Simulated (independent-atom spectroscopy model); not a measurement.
Model calculation of the refractive index n = 1 − δ + i β from Henke atomic scattering factors, independent atoms; the tables cover 30 eV to 30 keV.

The intended calculation: Sc₄Co₄Ge₇, density 6.673 g/cm³, photon energy 1740 eV.

Task: This was typed. What does the program do?

```yaml
formula: Sc7Co4Ge4
density: 6.673   # g/cm3
photon_energy: 1740   # eV
```

Result: It runs and returns δ = 4.016e-04, β = 9.837e-05. The atom counts were typed in reverse order, Sc₇Co₄Ge₄ for Sc₄Co₄Ge₇. The sound input gives δ = 3.909e-04 and β = 1.167e-04.
